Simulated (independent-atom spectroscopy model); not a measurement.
**Electron backscattering and penetration of NaPrTiO₄**

Material: NaPrTiO₄, density 4.898 g/cm³ (from a DFT-relaxed cell). Simulated by single-scattering Monte Carlo in a thick homogeneous target (6000 tracks per energy, so values carry statistical noise): Dirac partial-wave elastic cross sections of free atoms and continuous slowing down by the Joy-Luo formula, without straggling or secondary electrons. Tracks are followed down to 3 % of the beam energy or 100 eV, whichever is larger.

Input settings:

```yaml
task: "sem"
elements: ["Na", "Pr", "Ti", "O"]
counts: [1, 1, 1, 4]
density: 4.898   # g/cm^3
beam_energy: [5, 10, 20]   # keV
tilt: 70   # deg
```

Beam tilt 70° from the normal.

```
beam (keV)  backscatter coefficient  mean exit energy / beam energy  depth holding 99 % of tracks (nm)  median deposition depth (nm)  radius holding 90 % of exits (nm)
         5                     0.56                            0.77                                170                            37                                110
        10                     0.57                            0.79                                510                           120                                330
        20                     0.59                            0.82                               1600                           410                                990
```

Run: 0.89 s of CPU time on 1 thread of Intel(R) Xeon(R) Processor @ 2.60GHz (shared host), peak memory 0.87 GiB.
